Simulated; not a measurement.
Structures of Ba$_{3}$Al: which is lowest?

Plane-wave DFT with scalar-relativistic PAW potentials, cutoff 500 eV, Γ-centred meshes chosen by cell and gap, Gaussian smearing with energies taken to zero width. Every cell was relaxed (cell and atoms) in a run of its own, within the symmetry of its start. Functional: r2SCAN.

Relaxed structures (starts from databases or built by putting these elements on another compound's sites):
A. P6_3/mmc, 8 atoms in the computed cell, a = 8.237 Å, c = 5.926 Å; sites (symmetry × multiplicity) Al -6m2 × 2, Ba mm2 × 6; start: built
B. Fm-3m, 4 atoms in the computed cell, a = 8.715 Å; sites (symmetry × multiplicity) Al m-3m × 4, Ba -43m × 8 + m-3m × 4; start: built

Problem. Rank them by energy. Could pressure change the order?

Solution.
| structure | group | E − E(lowest) (meV/atom) | V (Å³/atom) | gap on mesh (eV) |
| --- | --- | --- | --- | --- |
| A | P6_3/mmc | 0.0 | 43.53 | 0.00 |
| B | Fm-3m | 94 | 41.37 | 0.00 |

A is lowest, 94 meV/atom under B. B is denser by 2.16 Å³/atom, so pressure favours it: ΔE/ΔV, with ΔE in eV and 1 eV/Å³ = 160.2 GPa, gives about 7 GPa for equal enthalpy if both cells were rigid, a rough figure since the two compress differently. Other structures may lie lower than all of these, and vibrations aren't counted.

Spin-orbit coupling is left out, which matters for the bands of heavy elements.

Time and hardware: of two timed runs behind this (r2SCAN cell relaxation; inputs of 4 to 8 atoms), the shorter needed 27 s of wall time and the longer 63 s, on 1 to 2 threads of Arm Neoverse V2 or virtual AMD Turin (Zen 5). Launch command of the longer: `dft run input.yaml --threads 2 --pin off --max-ram 5120MiB --backend cpu --events-out ev --progress --plain --runs-dir out`. The hosts were shared, and the program was a development build.
